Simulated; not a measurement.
Computed with DFT PBE, scalar-relativistic, plane waves, PAW. Settings: cutoff 420 eV, Γ-centred meshes spaced at most about 0.3 Å⁻¹ (2π included), Gaussian smearing. No spin polarisation.

Energies over the elements count from the elements' standard structures at the same level (F₂ as a molecule), with no fitted energy shifts.

These are static total energies at zero pressure. Kohn–Sham gaps at this level usually fall short of measured ones.

The competitors are the elements and 1 reference phase of this chemical system (from databases or known types: BeF2), relaxed at the same level; other known phases may be missing.

Problem. Propose a crystal containing Be and F that lies within 0.1 eV/atom of the hull of database phases or under it, with a gap near 8.2 eV.

Solution. BeF2, space group I-42d (No. 122), at -3.256 eV/atom against the elements, with a gap of 8.19 eV on its mesh. Be has 4 F at 1.56 Å; F is surrounded by 2 Be at 1.56 Å.

```yaml
crystal:
  lattice:
    - [-2.40018, 2.40018, 3.56572]
    - [2.40018, -2.40018, 3.56572]
    - [2.40018, 2.40018, -3.56572]
  atoms:
    - { symbol: Be, position: [0.00000, 0.00000, 0.00000] }
    - { symbol: Be, position: [0.75000, 0.25000, 0.50000] }
    - { symbol: F, position: [0.77993, 0.12500, 0.15493] }
    - { symbol: F, position: [0.37500, 0.22007, 0.34507] }
    - { symbol: F, position: [0.97007, 0.62500, 0.84507] }
    - { symbol: F, position: [0.87500, 0.02993, 0.65493] }
```

The lowest competing phase:

```
phase       space group             source  share of atoms  ΔE_f (eV/atom)
 BeF2  P3_121 (No. 152)  Materials Project          1.0000          -3.252
```

The candidate lies level with it within the noise. The candidate matches no cell in the subsets of the Crystallography Open Database and the Materials Project at hand. Checks: no imaginary mode on a 2×2×2 q mesh. The answer needn't be unique; the calculation gave this one.
